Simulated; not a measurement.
TlBr, in the lowest among the structures calculated here: Pm-3m (No. 221), cP2, CsCl type; a = 3.915 Å, b = 3.915 Å, c = 3.915 Å, α = 90.00°, β = 90.00°, γ = 90.00°; Tl 1a (0.000, 0.000, 0.000); Br 1b (0.500, 0.500, 0.500). Calculation: PBEsol (plane waves to 420 eV, PAW, scalar-relativistic). Element references, the lowest calculated here: Tl (P6₃/mmc), Br (Cmce).

Task: What formation energy of this Pm-3m form of TlBr from the elements does PBEsol give?

Result: -0.77 eV/atom.

Static energies, no anion corrections, no zero-point energy. Values are rounded to 0.01 eV/atom. Spin-orbit coupling is missing from these energies, which matters for elements this heavy. The compounds carry no spin polarisation.
